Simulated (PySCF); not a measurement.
A molecule has these computed properties:

```
Property                                                                                              Value
-----------------------------------------------------------------------------------------------  ----------
mean static polarisability (M06-2X/def2-TZVPD, PySCF; gas phase, geometry PBE-D3(BJ)/def2-TZVP)  37.4 bohr³
orbital gap (PBE/def2-TZVPD, PySCF; gas phase, geometry PBE-D3(BJ)/def2-TZVP)                       1.77 eV
orbital gap (M06-2X/def2-TZVPD, PySCF; gas phase, geometry PBE-D3(BJ)/def2-TZVP)                    5.95 eV
highest occupied level (PBE/def2-TZVPD, PySCF; gas phase, geometry PBE-D3(BJ)/def2-TZVP)          -13.21 eV
highest occupied level (M06-2X/def2-TZVPD, PySCF; gas phase, geometry PBE-D3(BJ)/def2-TZVP)       -15.59 eV
mean static polarisability (PBE/def2-TZVPD, PySCF; gas phase, geometry PBE-D3(BJ)/def2-TZVP)     37.6 bohr³
```

Problem. To which candidate do these values belong?
(A) GaI2+ (SMILES [I][Ga+][I])
(B) CH2I+ (SMILES [CH2+]I)
(C) C2H4I+ (SMILES C[CH+]I)
(D) AlI2+ (SMILES [I][Al+][I])

Solution. B, CH2I+ (SMILES [CH2+]I). The others differ: C2H4I+ (SMILES C[CH+]I) has mean static polarisability 55.5 bohr³ (PBE/def2-TZVPD, PySCF; gas phase, geometry B3LYP-D3(BJ)/def2-SVP) and orbital gap 2.13 eV (PBE/def2-TZVPD, PySCF; gas phase, geometry B3LYP-D3(BJ)/def2-SVP); GaI2+ (SMILES [I][Ga+][I]) has mean static polarisability 93.8 bohr³ (PBE/def2-TZVPD, PySCF; gas phase, geometry r2SCAN-D4/def2-SVP) and orbital gap 3.18 eV (PBE/def2-TZVPD, PySCF; gas phase, geometry r2SCAN-D4/def2-SVP); AlI2+ (SMILES [I][Al+][I]) has mean static polarisability 92.0 bohr³ (PBE/def2-TZVPD, PySCF; gas phase, geometry B3LYP-D3(BJ)/def2-SVP) and orbital gap 3.44 eV (PBE/def2-TZVPD, PySCF; gas phase, geometry B3LYP-D3(BJ)/def2-SVP).
